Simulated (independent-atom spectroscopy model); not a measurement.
k-ratios are calculated against notional pure-element standards by Monte Carlo with 8000 tracks; absorption is included, secondary fluorescence is not, and H to Be give no line.

Problem. At 25 keV and take-off angle 40° a compound of density 6.377 g/cm³ gives the k-ratios Na Kα 0.0221, Ag Lα 0.885. It holds only these elements. What is its simplest formula?

Solution. The composition follows by iterating the matrix correction: NaAg₂, with mass fractions Na 9.6 %, Ag 90.4 %. The matrix corrections, mass fraction over k-ratio, are Na 4.36, Ag 1.02; the escaping fractions of the generated X-rays are Na 0.13, Ag 0.74.

Run: 1.1 s of CPU time on 1 thread of Intel(R) Xeon(R) Processor @ 2.60GHz (shared host), peak memory 0.87 GiB. The time includes the standards where they had not yet been cached.
